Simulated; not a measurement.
Unnamed-code input:

Unnamed-code input:
```yaml
crystal:
  lattice:
    - [4.8317673627, 0.0, 0.0]
    - [0.0, 5.8134844384, 0.0]
    - [0.0, 0.0, 15.9967561292]
  atoms:
    - { symbol: Hf, position: [0.0024072752, 0.3488114824, 0.0841867338] }
    - { symbol: Hf, position: [0.9975927248, 0.6511885176, 0.9158132662] }
    - { symbol: Hf, position: [0.4975927248, 0.1511885176, 0.5841867338] }
    - { symbol: Hf, position: [0.5024072752, 0.8488114824, 0.4158132662] }
    - { symbol: Hf, position: [0.5024072752, 0.1511885176, 0.9158132662] }
    - { symbol: Hf, position: [0.4975927248, 0.8488114824, 0.0841867338] }
    - { symbol: Hf, position: [0.9975927248, 0.3488114824, 0.4158132662] }
    - { symbol: Hf, position: [0.0024072752, 0.6511885176, 0.5841867338] }
    - { symbol: Hf, position: [0.0, 0.0239862226, 0.25] }
    - { symbol: Hf, position: [0.0, 0.9760137774, 0.75] }
    - { symbol: Hf, position: [0.5, 0.4760137774, 0.75] }
    - { symbol: Hf, position: [0.5, 0.5239862226, 0.25] }
    - { symbol: O, position: [0.2049838996, 0.6296261967, 0.030107717] }
    - { symbol: O, position: [0.7950161004, 0.3703738033, 0.969892283] }
    - { symbol: O, position: [0.2950161004, 0.8703738033, 0.530107717] }
    - { symbol: O, position: [0.7049838996, 0.1296261967, 0.469892283] }
    - { symbol: O, position: [0.7049838996, 0.8703738033, 0.969892283] }
    - { symbol: O, position: [0.2950161004, 0.1296261967, 0.030107717] }
    - { symbol: O, position: [0.7950161004, 0.6296261967, 0.469892283] }
    - { symbol: O, position: [0.2049838996, 0.3703738033, 0.530107717] }
    - { symbol: O, position: [0.2786965006, 0.1898636907, 0.6957892604] }
    - { symbol: O, position: [0.7213034994, 0.8101363093, 0.3042107396] }
    - { symbol: O, position: [0.2213034994, 0.3101363093, 0.1957892604] }
    - { symbol: O, position: [0.7786965006, 0.6898636907, 0.8042107396] }
    - { symbol: O, position: [0.7786965006, 0.3101363093, 0.3042107396] }
    - { symbol: O, position: [0.2213034994, 0.6898636907, 0.6957892604] }
    - { symbol: O, position: [0.7213034994, 0.1898636907, 0.8042107396] }
    - { symbol: O, position: [0.2786965006, 0.8101363093, 0.1957892604] }
    - { symbol: O, position: [0.2129534484, 0.0734469524, 0.3622277637] }
    - { symbol: O, position: [0.7870465516, 0.9265530476, 0.6377722363] }
    - { symbol: O, position: [0.2870465516, 0.4265530476, 0.8622277637] }
    - { symbol: O, position: [0.7129534484, 0.5734469524, 0.1377722363] }
    - { symbol: O, position: [0.7129534484, 0.4265530476, 0.6377722363] }
    - { symbol: O, position: [0.2870465516, 0.5734469524, 0.3622277637] }
    - { symbol: O, position: [0.7870465516, 0.0734469524, 0.1377722363] }
    - { symbol: O, position: [0.2129534484, 0.9265530476, 0.8622277637] }
kpoints:
  mp_grid: { grid: [6, 5, 2] }
hamiltonian:
  xc: r2scan
  pseudopotentials: { kind: paw }
scf:
  occupations: { method: gaussian, width: 0.01 }
relax:
  f_tol: 0.002
  max_steps: 60
  cell: { stress_tol: 0.015 }
output: { eigenvalues: true }
```

Output (shortened):

```
Relaxation: its limit of steps is 60 (relax.max_steps)
Pseudopotentials: kind: paw
Pseudopotential: Hf, paw, valence charge 26
Pseudopotential: O, paw, valence charge 6
Functional definition: r2SCAN
Crystal: 36 atoms, lattice volume = 449.339 Å³
Basis set: ecut = 500 eV, 11395 PW (Γ), exchange–correlation on 144×180×480 points (64 copies of the dense FFT grid, shifted against one another)
Bands: 274, of which v1, the nominal top of the filled ones, is band 228 counted from 1 (227 counted from 0)
Symmetry: 8 space group operations
Space group: Pbcn (ITA 60), of the structure as read, at distance tolerance 7.7e-5 Å
k-points: 24 of 60
PAW frozen core: Hf, regenerated for the run's functional
PAW frozen core: O, regenerated for the run's functional
Initial wavefunctions: pseudopotential atomic-orbital guess
Eigensolver: davidson
Functional: x = r2scan, c = r2scan; τ floored in thin density (d = 2e-4 eV/Å³)
all-band conjugate gradients solve this SCF's bands
SCF 1 converged in 9 iterations: F = -202515.678936 eV  dr2 = 7.26e-8
relax step   1: F+E_penalty+E_count = -202515.67893616 eV  Δ(F+E_penalty+E_count) = +0.000e0 eV  max|allowed force component| = 1.948e-2 eV/Å  Δτ_max = 0.0000 Å  P = -0.034 GPa  Ω = 449.339 Å³  (9 SCF iters, dr2 threshold 1.00e-7 eV, accepted)
density extrapolation: transplant  |δρ|_rms = 6.695e-2 e/Å³  SAD shift = 4.517e-3 e/Å³
Crystal: 36 atoms, lattice volume = 449.238 Å³
Initial density: handed on by an earlier stage of this run
Initial wavefunctions: those handed on with the density
SCF 2 converged in 6 iterations: F = -202515.679090 eV  dr2 = 8.31e-9
relax step   2: F+E_penalty+E_count = -202515.67908983 eV  Δ(F+E_penalty+E_count) = -1.537e-4 eV  max|allowed force component| = 1.272e-2 eV/Å  Δτ_max = 0.0015 Å  P = +0.008 GPa  Ω = 449.238 Å³  energy of the carried Pulay correction = +4.613e-5 eV  (6 SCF …
density extrapolation: transplant  |δρ|_rms = 6.696e-2 e/Å³  SAD shift = 2.115e-3 e/Å³
Crystal: 36 atoms, lattice volume = 449.211 Å³
SCF 3 converged in 6 iterations: F = -202515.679166 eV  dr2 = 2.73e-9
relax step   3: F+E_penalty+E_count = -202515.67916563 eV  Δ(F+E_penalty+E_count) = -7.580e-5 eV  max|allowed force component| = 8.142e-3 eV/Å  Δτ_max = 0.0010 Å  P = +0.014 GPa  Ω = 449.211 Å³  energy of the carried Pulay correction = +5.845e-5 eV  (6 SCF …
density extrapolation: transplant  |δρ|_rms = 6.696e-2 e/Å³  SAD shift = 4.749e-3 e/Å³
Crystal: 36 atoms, lattice volume = 449.232 Å³
SCF 4 converged in 6 iterations: F = -202515.679189 eV  dr2 = 3.69e-9
relax step   4: F+E_penalty+E_count = -202515.67918890 eV  Δ(F+E_penalty+E_count) = -2.327e-5 eV  max|allowed force component| = 1.301e-3 eV/Å  Δτ_max = 0.0011 Å  P = -0.004 GPa  Ω = 449.232 Å³  energy of the carried Pulay correction = +4.895e-5 eV  (6 SCF …
Crystal: 36 atoms, lattice volume = 449.232 Å³
Initial wavefunctions: pseudopotential atomic-orbital guess (no wavefunctions were taken with the density)
SCF 5 converged in 5 iterations: F = -202515.679168 eV  dr2 = 1.40e-11
relax step   5: F+E_penalty+E_count = -202515.67916789 eV  Δ(F+E_penalty+E_count) = +2.101e-5 eV  max|allowed force component| = 1.305e-3 eV/Å  Δτ_max = 0.0000 Å  P = -0.004 GPa  Ω = 449.232 Å³  stress off target by 4.43e-3 GPa  SCF on the basis re-selected …
SCF converged after 5 iterations
Stability not checked: this state was not tested for a lower state beside it, because too few of the mixer's solves of this state at the end of the SCF gave a …
Free energy (F): -202515.679168 eV
Harris-Foulkes:  -202515.679168 eV  (|F-HF|=1.16e-10)
Internal energy: -202515.679168 eV  (E = F + TS)
E sigma→0 (E₀):  -202515.679168 eV
Fermi energy:    14.404617 eV
--- Per-component energies (eV) ---
  E_band       = -1028.064764
  E_kinetic    = 9282.058643
  E_local      = -77685.599654  (includes V_loc(G=0)·N_el)
  E_nonlocal   = -13824.138378
  E_hartree    = 35370.095504
  E_xc         = -5164.661170
  E_vxc        = -6056.713487  (∫ρ·V_xc dr)
  E_paw        = -87265.710755  (= ΣΔE_a)
  E_vpaw       = 16181.488511  (= ΣTr[D̂ρ^β])
  E_aug_tail   = 0.024724  (compensation charges beyond the density's cutoff)
  E_vtau       = 334.624171  (kinetic-family band-sum trace: ∫τ·v_τ [+ j·A + Jᵃ·Aᵃ] dr)
  E_ewald      = -63230.839762
  E_core_change = 3.091680  (= ΣΔE_core)
  E_smearing   =  0.000000  (= −TS)
  E_closure    =  0.000000  (closes the sum)
  Σ components = -202515.679168   (vs F -202515.679168, Δ=0.00e0)
--- Forces (eV/Å), atoms counted from 1 ---
  atom   1  Hf     0.00012780    -0.00015539     0.00130457
  atom   2  Hf    -0.00012780     0.00015539    -0.00130457
  atom   3  Hf    -0.00012780     0.00015539     0.00130457
  atom   4  Hf     0.00012780    -0.00015539    -0.00130457
  atom   5  Hf     0.00012780     0.00015539    -0.00130457
  atom   6  Hf    -0.00012780    -0.00015539     0.00130457
  atom   7  Hf    -0.00012780    -0.00015539    -0.00130457
  atom   8  Hf     0.00012780     0.00015539     0.00130457
  atom   9  Hf     0.00000000    -0.00035896     0.00000000
  atom  10  Hf     0.00000000     0.00035896     0.00000000
  atom  11  Hf     0.00000000     0.00035896     0.00000000
  atom  12  Hf     0.00000000    -0.00035896     0.00000000
  atom  13  O      0.00063029     0.00043293    -0.00056731
  atom  14  O     -0.00063029    -0.00043293     0.00056731
  atom  15  O     -0.00063029    -0.00043293    -0.00056731
  atom  16  O      0.00063029     0.00043293     0.00056731
  atom  17  O      0.00063029    -0.00043293     0.00056731
  atom  18  O     -0.00063029     0.00043293    -0.00056731
  atom  19  O     -0.00063029     0.00043293     0.00056731
  atom  20  O      0.00063029    -0.00043293    -0.00056731
  atom  21  O     -0.00041438    -0.00011200     0.00000164
  atom  22  O      0.00041438     0.00011200    -0.00000164
  atom  23  O      0.00041438     0.00011200     0.00000164
  atom  24  O     -0.00041438    -0.00011200    -0.00000164
  atom  25  O     -0.00041438     0.00011200    -0.00000164
  atom  26  O      0.00041438    -0.00011200     0.00000164
  atom  27  O      0.00041438    -0.00011200    -0.00000164
  atom  28  O     -0.00041438     0.00011200     0.00000164
  atom  29  O     -0.00085424     0.00021056     0.00017988
  atom  30  O      0.00085424    -0.00021056    -0.00017988
  atom  31  O      0.00085424    -0.00021056     0.00017988
  atom  32  O     -0.00085424     0.00021056    -0.00017988
  atom  33  O     -0.00085424    -0.00021056    -0.00017988
  atom  34  O      0.00085424     0.00021056     0.00017988
  atom  35  O      0.00085424     0.00021056    -0.00017988
  atom  36  O     -0.00085424    -0.00021056     0.00017988
  max |Σ_I F_I| component: 1.73e-18 eV/Å
--- Stress (GPa, compression-positive) ---
       -0.004426       0.000000       0.000000
        0.000000      -0.002586       0.000000
        0.000000       0.000000      -0.003643
  P = ⅓ Tr σ = -0.0036 GPa (-0.036 kbar)
  The stress holds the Pulay correction. Without it, at fixed plane waves, as pw.x and ABINIT print it: P = -0.0767 GPa
  The stress includes an estimate of the error left by incomplete SCF convergence (largest component 0.0000 GPa).
--- Band table (eV; the first three rows and the last of 24) ---
  k-point 0: bands = ["-49.8110", "-49.8101", "-49.8029", "-49.8027", "-49.7983", "-49.7973", "-49.7948", "-49.7946", "-49.7237", "-49.7235", "-49.7192", "-49.7192", "-18.2690", "-18.2386", "-18.2292", "-18.1686", "-18.1146", "-18.0989", "-18.0893", …
  k-point 1: bands = ["-49.8106", "-49.8106", "-49.8028", "-49.8028", "-49.7978", "-49.7978", "-49.7947", "-49.7947", "-49.7236", "-49.7236", "-49.7192", "-49.7192", "-18.2355", "-18.2355", "-18.2349", "-18.2349", "-18.0876", "-18.0876", "-18.0813", …
  k-point 2: bands = ["-49.8102", "-49.8095", "-49.8037", "-49.8034", "-49.7979", "-49.7970", "-49.7951", "-49.7948", "-49.7232", "-49.7231", "-49.7196", "-49.7196", "-18.2548", "-18.2236", "-18.2193", "-18.1661", "-18.0956", "-18.0821", "-18.0782", …
  k-point 23: bands = ["-49.8066", "-49.8066", "-49.8066", "-49.8066", "-49.7962", "-49.7962", "-49.7962", "-49.7962", "-49.7214", "-49.7214", "-49.7214", "-49.7214", "-18.2305", "-18.2305", "-18.2305", "-18.2305", "-18.0855", "-18.0855", "-18.0855", …
  band table: 274 of 274 bands, residual norms ≤ 1.0e-3 eV
--- Relaxed structure (4 steps of the walk, 4 accepted, 1 SCFs on fresh bases) ---
  F+E_penalty+E_count = -202515.67916789 eV   max|allowed force component| = 1.305e-3 eV/Å   (the final SCF, on the basis selected at the relaxed cell)
to start a new deck from the relaxed geometry:
  cell:  # Å, volume = 449.2321 Å³
    - [4.831048948970234, 0.0, 0.0]
    - [0.0, 5.813736568124982, 0.0]
    - [0.0, 0.0, 15.994623257272536]
  atoms:
    - { symbol: Hf, position: [0.0022812275193676112, 0.3487505194884614, 0.08417023973951766] }
    - { symbol: Hf, position: [0.9977187724806326, 0.6512494805115386, 0.9158297602604825] }
    - { symbol: Hf, position: [0.49771877248063245, 0.15124948051153858, 0.5841702397395178] }
    - { symbol: Hf, position: [0.5022812275193677, 0.8487505194884615, 0.41582976026048235] }
    - { symbol: Hf, position: [0.5022812275193677, 0.15124948051153858, 0.9158297602604825] }
    - { symbol: Hf, position: [0.49771877248063245, 0.8487505194884615, 0.08417023973951766] }
    - { symbol: Hf, position: [0.9977187724806326, 0.3487505194884614, 0.41582976026048235] }
    - { symbol: Hf, position: [0.0022812275193676112, 0.6512494805115386, 0.5841702397395178] }
    - { symbol: Hf, position: [0.0, 0.02373877729288875, 0.25] }
    - { symbol: Hf, position: [0.0, 0.9762612227071114, 0.7500000000000001] }
    - { symbol: Hf, position: [0.5, 0.4762612227071113, 0.7500000000000001] }
    - { symbol: Hf, position: [0.5, 0.5237387772928888, 0.25] }
    - { symbol: O, position: [0.20548804384105027, 0.6292348254255123, 0.03008676660920222] }
    - { symbol: O, position: [0.7945119561589498, 0.37076517457448765, 0.9699132333907979] }
    - { symbol: O, position: [0.2945119561589497, 0.8707651745744875, 0.5300867666092022] }
    - { symbol: O, position: [0.7054880438410503, 0.12923482542551246, 0.4699132333907978] }
    - { symbol: O, position: [0.7054880438410503, 0.8707651745744875, 0.9699132333907979] }
    - { symbol: O, position: [0.2945119561589497, 0.12923482542551246, 0.03008676660920222] }
    - { symbol: O, position: [0.7945119561589498, 0.6292348254255123, 0.4699132333907978] }
    - { symbol: O, position: [0.20548804384105027, 0.37076517457448765, 0.5300867666092022] }
    - { symbol: O, position: [0.27871029399522707, 0.18976507474321916, 0.6957631386039717] }
    - { symbol: O, position: [0.721289706004773, 0.810234925256781, 0.3042368613960285] }
    - { symbol: O, position: [0.22128970600477296, 0.3102349252567809, 0.19576313860397157] }
    - { symbol: O, position: [0.778710293995227, 0.6897650747432189, 0.8042368613960286] }
    - { symbol: O, position: [0.778710293995227, 0.3102349252567809, 0.3042368613960285] }
    - { symbol: O, position: [0.22128970600477296, 0.6897650747432189, 0.6957631386039717] }
    - { symbol: O, position: [0.721289706004773, 0.18976507474321916, 0.8042368613960286] }
    - { symbol: O, position: [0.27871029399522707, 0.810234925256781, 0.19576313860397157] }
    - { symbol: O, position: [0.21325474020967733, 0.07373400212207927, 0.36216915420232093] }
    - { symbol: O, position: [0.7867452597903228, 0.9262659978779205, 0.6378308457976795] }
    - { symbol: O, position: [0.2867452597903226, 0.42626599787792074, 0.8621691542023209] }
    - { symbol: O, position: [0.7132547402096773, 0.5737340021220791, 0.13783084579767918] }
    - { symbol: O, position: [0.7132547402096773, 0.42626599787792074, 0.6378308457976795] }
    - { symbol: O, position: [0.2867452597903226, 0.5737340021220791, 0.36216915420232093] }
    - { symbol: O, position: [0.7867452597903228, 0.07373400212207927, 0.13783084579767918] }
    - { symbol: O, position: [0.21325474020967733, 0.9262659978779205, 0.8621691542023209] }
```

Cost: about 28 core-minutes (a rough figure) on shared cores.

The workflow started from a Materials Project entry (that database holds measured and hypothetical structures alike); the Crystallography Open Database copy checked does not list it. It is not the phase usual at ambient conditions (monoclinic, space group No. 14). Symmetry was held in the r²SCAN relaxation; its stability against distortions is not shown here. The run is not spin-polarised. Scalar-relativistic: spin–orbit coupling is off unless named, which matters more the heavier the elements.

Potentials: the later of the program's two PAW sets.

The unnamed code is a plane-wave DFT program.
